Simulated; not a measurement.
Relaxed hypothetical Sc (diamond):

```
Sc
1.0
    0.00000     6.25779     6.25779
    3.12890     3.12890     6.25779
    3.12890     3.12890     0.00000
Sc
4
Direct
  0.00000   0.25000   0.25000
  0.50000   0.25000   0.25000
  0.00000   0.00000   0.00000
  0.50000   0.00000   0.00000
```

Two modes at X = (0.5, 0.5, 0.0) (DFPT: 163i cm⁻¹ and 163i cm⁻¹) are frozen in together at fixed cell: atom i moves by Q₁·u₁ + Q₂·u₂. The undisplaced cell, held in its symmetry, isn't the lowest point of the map. (q is in reciprocal vectors of the primitive cell; the cell shown is doubled to hold the pattern.)

```tsv
atom	u₁	u₂
Sc1	(0.993, 0.122, 0.000)	(0.122, -0.993, 0.000)
Sc2	(-0.993, -0.122, 0.000)	(-0.122, 0.993, 0.000)
Sc3	(0.122, 0.993, 0.000)	(-0.993, 0.122, 0.000)
Sc4	(-0.122, -0.993, 0.000)	(0.993, -0.122, 0.000)
```

Level of theory: PBEsol (plane waves to 420 eV, PAW, scalar-relativistic). k mesh 10×10×10 (Γ-centred), Fermi-Dirac smearing 0.05 eV. Energies are smeared free energies. With partly filled bands, energies and forces of such displacements shift with the k mesh and the smearing. Sc is run without spin polarisation. Sc was placed on the diamond prototype; in this space group it isn't among the measured cells at hand, so it is a hypothetical phase, unless it forms under other conditions; the measured ambient cells at hand have space group No. 194. Sc was relaxed with its symmetry unable to fall. The last digit holds for this mesh only.

Changes of ΔE (meV/cell) from the point Q₁ = 0.000 Å, Q₂ = 0.000 Å when one coordinate moves alone (two changes are said to add if the coupling is within 5 % of the smaller one, nearly so within 20 %):

```tsv
point	change
Q₁ = 0.000 Å, Q₂ = -0.594 Å	-2701.3
Q₁ = 0.000 Å, Q₂ = -0.396 Å	-1332.9
Q₁ = 0.000 Å, Q₂ = -0.198 Å	-343.9
Q₁ = -0.594 Å, Q₂ = 0.000 Å	-2701.3
Q₁ = -0.396 Å, Q₂ = 0.000 Å	-1332.9
Q₁ = -0.198 Å, Q₂ = 0.000 Å	-343.9
Q₁ = 0.198 Å, Q₂ = 0.000 Å	-343.9
Q₁ = 0.396 Å, Q₂ = 0.000 Å	-1332.9
Q₁ = 0.594 Å, Q₂ = 0.000 Å	-2701.3
Q₁ = 0.000 Å, Q₂ = 0.198 Å	-343.9
Q₁ = 0.000 Å, Q₂ = 0.396 Å	-1332.9
Q₁ = 0.000 Å, Q₂ = 0.594 Å	-2701.3
```

Task: What is the change at Q₁ = -0.198 Å, Q₂ = 0.396 Å, where both move, and how far is it from the sum?

Result: The sum of the single changes is -343.9 + (-1332.9) = -1676.8; the calculation gives -1645.6, so the coupling contributes 31.2 (under 20 % of the smaller single change, nearly additive).

Task: What is the change at Q₁ = 0.396 Å, Q₂ = -0.198 Å, where both move, and how far is it from the sum?

Result: The sum of the single changes is -1332.9 + (-343.9) = -1676.8; the calculation gives -1657.9, so the coupling contributes 18.9 (under 20 % of the smaller single change, nearly additive).

Task: Do the two effects add at Q₁ = -0.198 Å, Q₂ = 0.594 Å? Give the computed change.

Result: The sum of the single changes is -343.9 + (-2701.3) = -3045.2; the calculation gives -2919.9, so the coupling contributes 125.3 (over 20 % of the smaller single change, not additive).

(For displaced atoms, the force is minus the slope of the energy, and its curvature is a force constant, which sets phonon frequencies.)
